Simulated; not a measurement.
SiO₂ in space group P3_121 (No. 152; Si on 3a, O on 6c), DFT-PBEsol with PAW potentials, all energies at zero smearing, with the estimated change up to a 700 eV cutoff added, with one set of potentials and settings (totals compare only within such a set). Cell of 9 atoms (3 Si, 6 O): -5239.907 eV.

```csv
element,reference phase,E (eV/atom)
Si,"Fd-3m, 2 atoms in the cell",-621.4938
O,"C2/m, 4 atoms in the cell, spin-polarised",-558.3609
```

Formation energy per atom, worked out: (-5239.907 − 3×(-621.4938) − 6×(-558.3609))/9 = -2.807 eV/atom (-271 kJ per mol of atoms), at 0 K, without zero-point energy or fitted corrections.

The cell was relaxed with PBEsol under the symmetry of its start. The references are the lowest solids computed at this level, not always the standard phases (solids in place of the gases).

Potentials: the earlier of the program's two PAW sets. The files were generated under PBE; for other functionals the program regenerates the frozen cores, and for LDA and PBEsol the local potential too.
